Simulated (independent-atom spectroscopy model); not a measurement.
Calculated thin-foil intensities (RBEB ionisation, xraylib yields and rates) for an ideal detector. Only a fixed set of main lines is modelled (Kα, Kβ; from Sc Lℓ, Lη, Lα, Lβ1-4,6,15, Lγ1-3; from Gd Mα and Mβ, which are rough), and Siegbahn partners within 80 eV are merged at their weighted mean. Lines under 0.5 % are left out. Conditions: 120 keV beam, spectrum up to 20 keV.

Q: Which composition gives this spectrum?

```csv
energy (keV),relative intensity
0.525,100.0
0.743,6.5
0.760,1.7
0.851,88.0
0.868,24.2
0.940,4.7
1.487,38.9
1.554,0.51
7.472,85.9
8.265,11.6
```

In this model the signal per atom, relative to the largest, is 0.568 for the peak at 0.525, 1.00 for the peak at 0.851, 0.885 for the peak at 1.487.

A. Al₂NiO₄
B. AlNi₂O₄
C. Al₂Ni₃O₃
D. Al₂Ni₃O₄

A: B. Assignments: 0.525 O Kα1,2, 0.743 Ni Lℓ, 0.760 Ni Lη, 0.851 Ni Lα1,2, 0.868 Ni Lβ1, 0.940 Ni Lβ3,4, 1.487 Al Kα1,2, 1.554 Al Kβ1,3, 7.472 Ni Kα1,2, 8.265 Ni Kβ1,3. Intensity over signal per atom gives O 100.0/0.568 ≈ 180, Ni 88.0/1.00 ≈ 88, Al 38.9/0.885 ≈ 44, in the ratio 4 : 2 : 1.
